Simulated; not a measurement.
A relaxed structure of La. Calculation: r2SCAN (plane waves to 500 eV, PAW, scalar-relativistic).

```cif
data_La4
_chemical_formula_sum 'La4'
_space_group_name_H-M_alt 'P 1'
_space_group_IT_number 1
_cell_length_a 3.78465
_cell_length_b 3.78465
_cell_length_c 12.02942
_cell_angle_alpha 90.000
_cell_angle_beta 90.000
_cell_angle_gamma 120.000
loop_
_space_group_symop_operation_xyz
  'x, y, z'
loop_
_atom_site_label
_atom_site_type_symbol
_atom_site_fract_x
_atom_site_fract_y
_atom_site_fract_z
_atom_site_occupancy
La1 La 0.00000 0.00000 0.00000 1
La2 La 0.00000 0.00000 0.50000 1
La3 La 0.33333 0.66667 0.25000 1
La4 La 0.66667 0.33333 0.75000 1
```

Q: Find the space group and the Wyckoff positions (tolerance 0.01 Å).

A: Space group P6₃/mmc (No. 194); a = b = 3.7847 Å, c = 12.0294 Å, α = β = 90.00°, γ = 120.00°

```tsv
atom	site	symmetry	x	y	z
La	2a	-3m.	0.0000	0.0000	0.0000
La	2c	-6m2	0.3333	0.6667	0.2500
```

This is the AFLOW prototype A_hP4_194_ac (A3', as in La).

Q: Give the shortest La–La distance.

A: 3.717 Å.

* **Volume per atom**: 37.31 Å³
* **Density**: 6.18 g/cm³
* **Band gap**: no gap (metallic)
* **Density of states at the Fermi level**: about 1.4 states/eV/atom (0.05 eV Fermi–Dirac broadening, 14×14×4 k-mesh)

No spin polarisation in the result.

The run could not lose the symmetry of its start; a randomly shaken copy of 4 atoms returns to this structure.

All atoms sit on sites fixed by symmetry, so only the cell could relax.
